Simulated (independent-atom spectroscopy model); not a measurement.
## X-ray reflectivity of SiC / Si

Model calculation of the specular X-ray reflectivity by Parratt recursion with Névot-Croce roughness and Henke factors; no beam divergence or background; θ is the grazing angle of incidence, not 2θ. Photon energy 8047.8 eV; layers from the top.

```
layer  density (g/cm³)  thickness (nm)  roughness of its top (nm)
  SiC             2.87            30.1                       0.95
   Si             2.33       substrate                       0.71
```

(θ (°), log₁₀ R): (0.080, -0.01), (0.110, -0.01), (0.140, -0.01), (0.170, -0.01), (0.200, -0.02), (0.230, -0.06), (0.260, -0.39), (0.290, -1.30), (0.320, -1.20), (0.350, -1.52), (0.380, -2.03), (0.410, -2.00), (0.440, -2.01), (0.470, -2.29), (0.500, -2.69), (0.530, -2.66), (0.560, -2.60), (0.590, -2.77), (0.620, -3.15), (0.650, -3.29), (0.680, -3.14), (0.710, -3.18), (0.740, -3.46), (0.770, -3.81), (0.800, -3.74), (0.830, -3.62), (0.860, -3.74), (0.890, -4.09), (0.920, -4.35), (0.950, -4.16), (0.980, -4.10), (1.010, -4.29), (1.040, -4.71), (1.070, -4.82), (1.100, -4.59), (1.130, -4.58), (1.160, -4.85), (1.190, -5.32), (1.220, -5.26), (1.250, -5.02), (1.280, -5.07), (1.310, -5.42), (1.340, -5.94), (1.370, -5.69), (1.400, -5.47), (1.430, -5.58), (1.460, -6.02), (1.490, -6.56), (1.520, -6.11), (1.550, -5.94), (1.580, -6.10), (1.610, -6.68), (1.640, -7.14), (1.670, -6.54), (1.700, -6.41), (1.730, -6.65), (1.760, -7.40), (1.790, -7.63), (1.820, -6.99), (1.850, -6.91)

The reflectivity stays below one half from 0.26° on. Away from its ends the grid shows 12 minima deeper than 0.02 in log₁₀ R, and log₁₀ R is -6.9 at 1.85°.
